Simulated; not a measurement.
Given:

Cs2MnCl4:
```
CELL_PARAMETERS angstrom
     -2.57196     2.57196     8.47571
      2.57196    -2.57196     8.47571
      2.57196     2.57196    -8.47571
ATOMIC_POSITIONS crystal
  Cs 0.35666 0.35666 0.00000
  Cs 0.64334 0.64334 0.00000
  Mn 0.00000 0.00000 0.00000
  Cl 0.14854 0.14854 0.00000
  Cl 0.85146 0.85146 0.00000
  Cl 0.50000 0.00000 0.50000
  Cl 0.00000 0.50000 0.50000
```
The run is spin-polarised, in the one order tried: ferromagnetic.

This is the r²SCAN-relaxed structure.

Problem. All from the unnamed program at the r²SCAN level (PAW), unless another level is named. Estimate the Bader charges.

Solution. Cs +0.87, Mn +1.44, Cl -0.81 to -0.79 e.

Space group I4/mmm. The workflow started from a Materials Project entry (that database holds measured and hypothetical structures alike); the Crystallography Open Database copy checked does not list it. Whether it is the stable phase at ambient conditions was not checked. The cell was relaxed with r²SCAN under the symmetry of its start; its stability against distortions is not shown here. Magnetic state: ferromagnetic, the only order run, not a proven ground state. The cell computed holds one magnetic atom, so no antiferromagnetic order was within reach. Other orbital occupations within this spin state were not tried. No Hubbard U is applied. Spin–orbit coupling is left out wherever it is not named.

Potentials: the later of the program's two PAW sets.
